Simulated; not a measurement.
Relaxed-ion elastic tensor of LaGa₂ in space group P6/mmm (No. 191; La on 1a, Ga on 2d) in GPa (Voigt order), PBE in a plane-wave PAW code; density 6.38 g/cm³, 24.16 Å³ per atom.

```
 149  36.1  33.8   0.0   0.0   0.0
36.1   149  33.8   0.0   0.0   0.0
33.8  33.8  98.4   0.0   0.0   0.0
 0.0   0.0   0.0  52.7   0.0   0.0
 0.0   0.0   0.0   0.0  52.7   0.0
 0.0   0.0   0.0   0.0   0.0  56.3
```

Question: Is the crystal mechanically stable?

Answer: Yes: the smallest eigenvalue of C is 52.7 GPa.

Question: Work out the Voigt, Reuss and Hill averages.

Answer: K_V = 67.0, K_R = 64.5, K_H = 65.8; G_V = 51.8, G_R = 50.6, G_H = 51.2 GPa.

Question: Give Young's modulus, Poisson's ratio, Pugh's ratio and the universal anisotropy index.

Answer: E = 9KG/(3K + G) = 122 GPa; ν = 0.19; K/G = 1.28 (brittle by the Pugh limit of 1.75); A_U = 5G_V/G_R + K_V/K_R − 6 = 0.16.

Question: Estimate the sound speeds and the Debye temperature.

Answer: v_l = √((K + 4G/3)/ρ) = 4590 m/s, v_t = √(G/ρ) = 2830 m/s, mean 3130 m/s; Θ = (h/k)(3n/4πV)^(1/3) v_m = 322 K.

Question: Solve the Christoffel equation for the three sound speeds along x, y, z.

Answer: Eigenvalues of C_ijkl n_j n_l equal ρv². In km/s, slowest first: x 2.87, 2.97, 4.83; y 2.87, 2.97, 4.83; z 2.87, 2.87, 3.93.

Question: How much does each axis shrink under pressure?

Answer: Linear compressibilities β_i = Σ_j S_ij (j = 1 to 3): x 4.1, y 4.1, z 7.4 per TPa.

The workflow started from a Materials Project entry (that database holds measured and hypothetical structures alike); the Crystallography Open Database files this formula in space group No. 191, but the cells were not matched. Its standing as an ambient phase is unchecked. The cell was relaxed with PBE under the symmetry of its start; of distortions, only those at the zone centre were tested. As this level gives no gap, shear constants depend on the k-mesh and smearing (Fermi–Dirac, 0.1 eV here). Spin–orbit coupling is left out wherever it is not named.

Potentials: the later of the program's two PAW sets.
